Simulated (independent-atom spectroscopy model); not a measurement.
Calculated: specular X-ray reflectivity by Parratt recursion with Névot-Croce roughness and Henke factors; no beam divergence or background; θ is the grazing angle of incidence, not 2θ. Photon energy 10000 eV (λ = 1.2398 Å).

Q: A film of MgF₂ lies on SiO₂ (density 2.2 g/cm³, roughness 0.38 nm). What thickness, density and surface roughness give this curve?

| θ (°) | log₁₀ R |
| --- | --- |
| 0.1 | 0.00 |
| 0.15 | -0.01 |
| 0.2 | -0.40 |
| 0.25 | -1.02 |
| 0.3 | -1.80 |
| 0.35 | -2.34 |
| 0.4 | -2.32 |
| 0.45 | -2.42 |
| 0.5 | -2.72 |
| 0.55 | -3.19 |
| 0.6 | -3.48 |
| 0.65 | -3.38 |
| 0.7 | -3.38 |
| 0.75 | -3.57 |
| 0.8 | -3.95 |
| 0.85 | -4.33 |
| 0.9 | -4.23 |
| 0.95 | -4.13 |
| 1 | -4.22 |
| 1.05 | -4.53 |
| 1.1 | -5.01 |
| 1.15 | -5.06 |
| 1.2 | -4.84 |
| 1.25 | -4.82 |
| 1.3 | -5.04 |
| 1.35 | -5.51 |
| 1.4 | -5.92 |
| 1.45 | -5.60 |
| 1.5 | -5.44 |
| 1.55 | -5.55 |
| 1.6 | -5.93 |
| 1.65 | -6.67 |
| 1.7 | -6.49 |
| 1.75 | -6.12 |
| 1.8 | -6.09 |
| 1.85 | -6.34 |
| 1.9 | -7.01 |
| 1.95 | -7.77 |
| 2 | -6.90 |
| 2.05 | -6.69 |

A: The curve was made with thickness 12.9 nm, density 2.97 g/cm³ and roughness 0.58 nm. In a fit the fringe spacing fixes the thickness, the fringe contrast, and the critical angle where the film's is the higher one, the density, and the decay at high angle the roughness. Three successive clear minima on this grid, from 1.4° to 1.95°, give λ/(2Δsin θ) ≈ 13 nm without a refraction correction.
